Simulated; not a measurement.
# Calculated with an electronic-structure code: LaS, relaxation

input.yaml:

```yaml
crystal:
  lattice:
    - [3.86369725, 0.08435381, -0.04177402]
    - [0.08435381, 3.85221558, -0.06588917]
    - [-0.04299891, -0.06782038, 3.99618394]
  atoms:
    - { symbol: La, position: [0.4772, 0.53648, 0.462754] }
    - { symbol: S, position: [0.980318, 0.958296, 0.044405] }
kpoints:
  mp_grid: { grid: [5, 5, 5], shift: [0.5, 0.5, 0.0] }
magnetization:
  spin_polarized: false
scf:
  occupations: { method: fermi_dirac }
  lower_state_search: "off"
hamiltonian:
  pseudopotentials: { kind: paw }
  xc: r2scan
basis:
  ecutwfc: 500
  fft_grid_basis: typed
relax:
  max_steps: 80
  f_tol: 0.03
output:
  forces: true
  stress: true
  eigenvalues: true
  bader: true
  populations: true
  elf: true
  write_potential: true
  volumetric_format: npy
  dos:
    e_range: [-12, 8]
    de: 0.05
    projected: { site_lists: { La: [La], S: [S] } }
checkpoint:
  read: saved_state
```

Launch command:

```bash
dft run input.yaml --threads 2 --pin off --max-ram 2560MiB --backend cpu --events-out ev --progress --plain --runs-dir out
```

Origin of the cell: a known structure type with other elements, at an estimated volume, so it need not be a known compound.

The smearing width isn't typed, so it takes its default of 0.1 eV.

The saved state is a converged single point of the same cell.

Steps:

```tsv
step	ΔF (meV/atom)	max force component (eV/Å)	SCF iterations	step was
1	0.0	0.165	4	accepted
2	-5.4	0.098	5	accepted
3	-9.0	0.008	8	accepted
```

Before:

Space group P1 (No. 1); the run's cell has a = 3.865 Å, b = 3.854 Å, c = 3.997 Å, α = 91.97°, β = 91.26°, γ = 87.48°. Shortest distances: La–S 2.98 Å.

After:

Space group P1 (No. 1); the run's cell has a = 3.865 Å, b = 3.854 Å, c = 3.997 Å, α = 91.97°, β = 91.26°, γ = 87.48°. Shortest distances: La–S 3.10 Å.

```
CELL_PARAMETERS angstrom
3.86370 0.08435 -0.04177
0.08435 3.85222 -0.06589
-0.04300 -0.06782 3.99618
ATOMIC_POSITIONS crystal
La 0.50194 0.52692 0.47135
S 0.95558 0.96785 0.03581
```

```yaml
Free_energy_lowered_by: 9.0 meV/atom
Final_pressure: -10.57 GPa
Relaxation_steps_listed: 3
```

Caveats: no moments, though an odd count or open d shells may carry them; no spin-orbit coupling, though heavy elements are present; the SCF threshold is looser than advised for a stress; the k mesh is coarse if the cell is a metal.

The run took 17 s on 2 threads of AMD EPYC 9R45 96-Core Processor (Zen 5) (shared host), peak memory 0.6 GiB, from a saved density.
